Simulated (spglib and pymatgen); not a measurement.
This cell was written in a non-standard basis with a shifted origin.

```
MoSe2
1.0
    3.40509    13.34644     1.47619
   -2.41858   -20.18158    -3.21938
   -1.27048   -13.19729    -4.01479
Mo Se
1 2
Cartesian
  0.93840  -2.37016  -0.98796
 -0.06216 -10.71928  -2.31981
  0.32672  -7.47428  -1.80217
```

### Question
Reduce this cell to its standard setting and name the space group.

### Answer
Trigonal, point group 3m, Pearson symbol hR3; the primitive cell holds 3 atoms. Sites, in one of the equivalent choices of origin:

Space group R3m, hexagonal axes (No. 160); a = b = 3.320 Å, c = 20.579 Å, α = β = 90.00°, γ = 120.00°

```
atom  site  symmetry       x       y       z
----  ----  --------  ------  ------  ------
Mo      3a        3m  0.0000  0.0000  0.6668
Se      3a        3m  0.0000  0.0000  0.4138
Se      3a        3m  0.0000  0.0000  0.2531
```

Coordinates from mp-7581 of the Materials Project (computed, not measured). Analysis: spglib and pymatgen, 0.01 Å.
